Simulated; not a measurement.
CdS (wurtzite, P6_3mc) at seven volumes, the unnamed program at the PBEsol level (PAW), shape and atoms relaxed at each. One row is withheld.

```tsv
V (Å³/atom)	P (GPa)	gap on the k-mesh (eV)
22.487	7.17	1.29
23.229	4.37	1.22
23.970	2.00	1.16
24.711	0.00	1.09
25.453	-1.69	1.03
26.194	-3.12	0.96
26.935	?	?
```

Question: Fit the shown pressures and predict the withheld one.

Answer: Third-order Birch–Murnaghan: P = (3/2)B₀(x^(7/2) − x^(5/2))[1 + (3/4)(B′ − 4)(x − 1)] with x = (V₀/V)^(2/3). Least squares on the six rows gives V₀ = 24.712 Å³/atom, B₀ = 61.21 GPa, B′ = 4.58. At V = 26.935, x = 0.9442 and P = -4.33 GPa. The run itself gave -4.33 GPa.

Question: Do the same for the gap.

Answer: A parabola in y = ln(V/V₀) gives E_g = 1.09 + (-2.2)y + (-1)y² eV; at y = 0.0861 that is about 0.9 eV (the coefficients are rounded). The run gave 0.90 eV.

The PBEsol relaxation kept the symmetry of its start. Spin–orbit coupling is left out wherever it is not named.

Potentials: the earlier of the program's two PAW sets. The files were generated under PBE; for other functionals the program regenerates the frozen cores, and for LDA and PBEsol the local potential too.
